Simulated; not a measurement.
TlBr (rock salt), conventional cell a = 6.5597 Å, b = 6.5597 Å, c = 6.5597 Å, α = 90.00°, β = 90.00°, γ = 90.00°. The calculation uses the primitive cell of 2 atoms, to which meshes and values per cell refer.

The volume is varied about the relaxed value V₀ at fixed cell shape. Symmetry pins the atoms to their sites.

Level of theory: PBEsol (plane waves to 420 eV, PAW, scalar-relativistic). k mesh 9×9×9 (Γ-centred), Fermi-Dirac smearing 0.05 eV. The energy includes the smearing's −TS. Stress and pressure are positive under compression. Spin-orbit coupling is left out, though Tl is heavy. This structure of TlBr comes from the Materials Project and wasn't matched to a measured cell, so whether it has been observed is unchecked; the measured ambient cells at hand have space group No. 221. TlBr was relaxed with its symmetry unable to fall. The zero of ΔE is the relaxed starting cell.

Task: Give the computed ΔE (kJ/mol of atoms) and P (GPa) at V/V₀ = 0.900, 0.950, 0.975, 1.025, 1.050, 1.075.

Result: 
| V/V₀ | ΔE (kJ/mol of atoms) | P (GPa) |
|---|---|---|
| 0.900 | 2.75 | 2.88 |
| 0.950 | 0.61 | 1.22 |
| 0.975 | 0.15 | 0.56 |
| 1.025 | 0.13 | -0.49 |
| 1.050 | 0.51 | -0.91 |
| 1.075 | 1.08 | -1.26 |

(Under strain, the slope of the energy per volume gives the stress and its curvature an elastic modulus.)
